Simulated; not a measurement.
A plane-wave DFT run (scalar-relativistic PAW potentials unless the input names others): input and command.

```yaml
crystal:
  lattice:
    - [4.24842653, 0.0, 1.27655e-05]
    - [-2.124213265, 3.6792453012, 0.0]
    - [12.7453412748, 7.3585262159, 20.4059309066]
  atoms:
    - { symbol: Ga, position: [0.8755959195, 0.9377979597, 0.0310988821] }
    - { symbol: Pt, position: [0.3783026838, 0.1891513419, 0.0720883085] }
    - { symbol: Ga, position: [0.884486071, 0.4422430355, 0.1122091594] }
    - { symbol: Ga, position: [0.8736470281, 0.9368235141, 0.1982549494] }
    - { symbol: Pt, position: [0.3696135537, 0.1848067769, 0.2409299192] }
    - { symbol: Ga, position: [0.8655800793, 0.4327900397, 0.283604889] }
    - { symbol: Ga, position: [0.8547410365, 0.9273705182, 0.369650679] }
    - { symbol: Pt, position: [0.3609244237, 0.1804622119, 0.4097715299] }
    - { symbol: Ga, position: [0.863631188, 0.431815594, 0.4507609562] }
    - { symbol: Li, position: [0.8375480161, 0.918774008, 0.5406157766] }
    - { symbol: S, position: [0.3340036843, 0.1670018421, 0.5831686661] }
    - { symbol: Li, position: [0.8514157191, 0.4257078596, 0.6204811936] }
    - { symbol: Li, position: [0.853216404, 0.926608202, 0.7033629165] }
    - { symbol: S, position: [0.3696135537, 0.1848067769, 0.7409299192] }
    - { symbol: Li, position: [0.8860107034, 0.4430053517, 0.7784969219] }
    - { symbol: Li, position: [0.8878113883, 0.9439056942, 0.8613786447] }
    - { symbol: S, position: [0.4052234232, 0.2026117116, 0.8986911723] }
    - { symbol: Li, position: [0.9016790914, 0.4508395457, 0.9412440617] }
basis:
  ecutwfc: "50 eV"
kpoints:
  mp_grid: { grid: [9, 9, 2] }
hamiltonian:
  xc: pbe
scf:
  occupations: { method: gaussian, width: 0.1 }
  max_iter: 60
output:
  forces: true
  eigenvalues: true
  stress: true
```

```bash
dft run input.yaml --threads 2 --pin off --max-ram 5120MiB --backend cpu --events-out ev --progress --plain --runs-dir out
```

Abridged log:
```
Warning: 4 symmetry operations that the atoms keep within the bar at which the run's group was sought (crystal.symmetry.tolerance 1.0e-5, or twice it) were not taken beside the 4 unitary ones that the detection took (of a slab, those that keep its plane). ...
Basis set: ecut = 50 eV, 269 PW (Γ), exchange–correlation on 20×20×120 points (8 copies of the dense FFT grid, shifted against one another)
Bands: 102, of which v1, the nominal top of the filled ones, is band 84 counted from 1 (83 counted from 0)
Symmetry: 4 space group operations
k-points: 50 of 162
SCF iter   1: F=—  HF=-61613.127315 eV  |F-HF|=—  |Δ(HF+E_count)|=         —  Δρ=1.61e0  dr2=1.35e4  ethr=1.77e-3  ⟨swp⟩=1.0  Hψ=12818  notcnv=0
SCF iter   2: F=—  HF=-57538.514379 eV  |F-HF|=—  |Δ(HF+E_count)|=    4.07e3  Δρ=1.48e-1  dr2=1.05e2  ethr=1.77e-3  ⟨swp⟩=17.5  Hψ=45530  notcnv=0  defer=456
SCF iter   3: F=—  HF=-57512.029007 eV  |F-HF|=—  |Δ(HF+E_count)|=    2.65e1  Δρ=3.23e-2  dr2=9.74e0  ethr=1.77e-3  ⟨swp⟩=8.8  Hψ=16437  notcnv=0  defer=506
SCF iter   4: F=—  HF=-57509.537183 eV  |F-HF|=—  |Δ(HF+E_count)|=    2.49e0  Δρ=1.31e-2  dr2=1.47e0  ethr=1.77e-3  ⟨swp⟩=4.8  Hψ=9958  notcnv=0  defer=494
SCF iter   5: F=—  HF=-57509.106208 eV  |F-HF|=—  |Δ(HF+E_count)|=   4.31e-1  Δρ=5.19e-3  dr2=2.09e-1  ethr=8.75e-4  ⟨swp⟩=3.8  Hψ=8136  notcnv=0  defer=487
SCF iter   6: F=—  HF=-57509.071494 eV  |F-HF|=—  |Δ(HF+E_count)|=   3.47e-2  Δρ=2.17e-3  dr2=3.28e-2  ethr=1.25e-4  ⟨swp⟩=2.1  Hψ=6639  notcnv=0  defer=481
SCF iter   7: F=—  HF=-57509.062911 eV  |F-HF|=—  |Δ(HF+E_count)|=   8.58e-3  Δρ=7.38e-4  dr2=5.36e-3  ethr=1.95e-5  ⟨swp⟩=2.0  Hψ=6949  notcnv=0  defer=481
SCF iter   8: F=—  HF=-57509.061971 eV  |F-HF|=—  |Δ(HF+E_count)|=   9.39e-4  Δρ=2.92e-4  dr2=8.98e-4  ethr=3.19e-6  ⟨swp⟩=2.1  Hψ=6586  notcnv=0  defer=478
   ...
SCF iter  11: F=—  HF=-57508.833727 eV  |F-HF|=—  |Δ(HF+E_count)|=   2.28e-1  Δρ=1.32e-4  dr2=3.62e-4  ethr=8.86e-9  ⟨swp⟩=4.2  Hψ=11992  notcnv=0  defer=478
SCF iter  12: F=—  HF=-57508.833726 eV  |F-HF|=—  |Δ(HF+E_count)|=   1.43e-6  Δρ=1.28e-4  dr2=3.49e-4  ethr=8.86e-9  ⟨swp⟩=1.0  Hψ=4651  notcnv=0  defer=478
SCF iter  13: F=—  HF=-57508.833733 eV  |F-HF|=—  |Δ(HF+E_count)|=   7.09e-6  Δρ=1.44e-4  dr2=4.41e-4  ethr=8.86e-9  ⟨swp⟩=1.0  Hψ=4673  notcnv=0  defer=478
SCF iter  14: F=—  HF=-57508.833711 eV  |F-HF|=—  |Δ(HF+E_count)|=   2.21e-5  Δρ=7.95e-5  dr2=1.34e-4  ethr=8.86e-9  ⟨swp⟩=2.0  Hψ=6790  notcnv=0  defer=478
SCF iter  15: F=—  HF=-57508.833702 eV  |F-HF|=—  |Δ(HF+E_count)|=   8.43e-6  Δρ=1.67e-5  dr2=5.52e-6  ethr=8.86e-9  ⟨swp⟩=2.2  Hψ=6879  notcnv=0  defer=478
SCF iter  16: F=—  HF=-57508.833702 eV  |F-HF|=—  |Δ(HF+E_count)|=   3.89e-7  Δρ=6.19e-6  dr2=8.94e-7  ethr=3.29e-9  ⟨swp⟩=1.4  Hψ=4722  notcnv=0  defer=478
SCF iter  17: F=—  HF=-57508.833702 eV  |F-HF|=—  |Δ(HF+E_count)|=   3.99e-8  Δρ=3.91e-6  dr2=3.16e-7  ethr=5.32e-10  ⟨swp⟩=1.6  Hψ=4718  notcnv=0  defer=478
SCF iter  18: F=-57508.833702 eV  HF=-57508.833702 eV  |F-HF|=8.31e-9  |Δ(HF+E_count)|=   2.09e-8  Δρ=6.74e-7  dr2=9.03e-9  ethr=5.95e-11  ⟨swp⟩=16.3  Hψ=25732  notcnv=0
SCF 1 converged in 18 iterations: F = -57508.833702 eV  dr2 = 9.03e-9
SCF converged after 18 iterations
Free energy (F): -57508.833702 eV
Harris-Foulkes:  -57508.833702 eV  (|F-HF|=8.31e-9)
Internal energy: -57508.776707 eV  (E = F + TS)
E sigma→0 (E₀):  -57508.805204 eV
Entropy (-TS):   -0.056995 eV (-3.166 meV/atom)
Fermi energy:    11.084860 eV
--- Forces (eV/Å), atoms counted from 1 ---
  atom   1  Ga    -0.08882464    -0.05128293    32.21087247
  atom   2  Pt    -0.01417209    -0.00818226    34.11236336
  atom   3  Ga     0.25424244     0.14678694     4.07752991
  atom   4  Ga    -0.13325213    -0.07693315     1.53180305
  atom   5  Pt     0.00000000     0.00000000     0.00000000
  atom   6  Ga     0.13325213     0.07693315    -1.53180305
  atom   7  Ga    -0.25424244    -0.14678694    -4.07752991
  atom   8  Pt     0.01417209     0.00818226   -34.11236336
  atom   9  Ga     0.08882464     0.05128293   -32.21087247
  atom  10  Li     0.01178056     0.00680151    -2.23745343
  atom  11  S      0.05393108     0.03113712    -4.16510965
  atom  12  Li    -0.01350465    -0.00779691    -0.63956422
  atom  13  Li     0.00806779     0.00465794     0.37591237
  atom  14  S      0.00000000     0.00000000     0.00000000
  atom  15  Li    -0.00806779    -0.00465794    -0.37591237
  atom  16  Li     0.01350465     0.00779691     0.63956422
  atom  17  S     -0.05393108    -0.03113712     4.16510965
  atom  18  Li    -0.01178056    -0.00680151     2.23745343
--- Stress (GPa, compression-positive) ---
     -550.890529      -1.165058       2.363974
       -1.165058    -549.545236       1.364841
        2.363974       1.364841    -416.740824
  P = ⅓ Tr σ = -505.7255 GPa (-5057.255 kbar)
```

Task: Find the fault.

Result: The fault is a cutoff far too low (basis.ecutwfc: 420 → "50 eV", the first being the value of the sound run). Setting it back cures it. The log, from which this was withheld above, says: «Warning: basis.ecutwfc = 50 eV is below the records' recommended 420 eV, and the density's cutoff is lower with it unless basis.ecutrho_ratio is high enough to keep the records' density cutoff: compare with a run at a higher cutoff» The run converged all the same, with an energy at zero smearing 372.7 eV/atom above the reference's, pressure -505.73 GPa, largest force 34.112 eV/Å, no gap on the mesh, so convergence alone doesn't show that an input is right. A reference run on usual settings, whose relaxation ended at this geometry, converged, and the end of its own relaxation has pressure -1.58 GPa, largest force 0.007 eV/Å, no gap on the mesh (its cell was held, or driven to that pressure on purpose).

Time: 9.2 s on 2 threads of Intel(R) Xeon(R) Platinum 8488C (Sapphire Rapids), on a shared host, peak memory 0.49 GiB.